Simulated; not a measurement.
**How far is this SiB2 from the hull?**

Level of theory: DFT PBE, scalar-relativistic, plane waves, PAW. All cells share a 420 eV cutoff and Γ-centred k meshes spaced at most about 0.3 Å⁻¹ (about 0.25 or finer for metals, 2π included). No spin polarisation.

Energies over the elements count from the elements' standard structures at the same level, with no fitted energy shifts.

These are static total energies at zero pressure.

The competitors are the elements and 2 reference phases of this chemical system (from databases or known types: SiB3, SiB6), relaxed at the same level; other known phases may be missing.

The candidate was reached from: 3-, 4-connected net, elements by coordination.

Space group P-4n2 (No. 118). a = 4.115 Å, b = 4.115 Å, c = 4.965 Å, α = 90.00°, β = 90.00°, γ = 90.00°
| atom | site | symmetry | x | y | z |
| --- | --- | --- | --- | --- | --- |
| Si | 2b | -4.. | 0.5000 | 0.5000 | 0.0000 |
| B | 4f | ..2 | 0.1361 | 0.3639 | 0.2500 |

**Question.** Where does it stand against these competitors?

**Answer.** Not stable. Its formation energy is 0.750 eV/atom. The lowest competing mixture at this composition is this:

| phase | space group | source | share of atoms | ΔE_f (eV/atom) |
| --- | --- | --- | --- | --- |
| Si | - | element | 0.1111 | -0.0007 |
| SiB3 | Imma (No. 74) | Materials Project | 0.8889 | -0.040 |

The lowest database cell of Si (-0.0007) lies slightly below the reference, hence the non-zero entry.

The mixture lies at -0.036 eV/atom, and the candidate lies 0.79 eV/atom above it. The candidate matches no cell in the subsets of the Crystallography Open Database and the Materials Project at hand. A phase this far over the hull is unlikely to be made. It holds B–B pairs (shortest 1.58 Å).
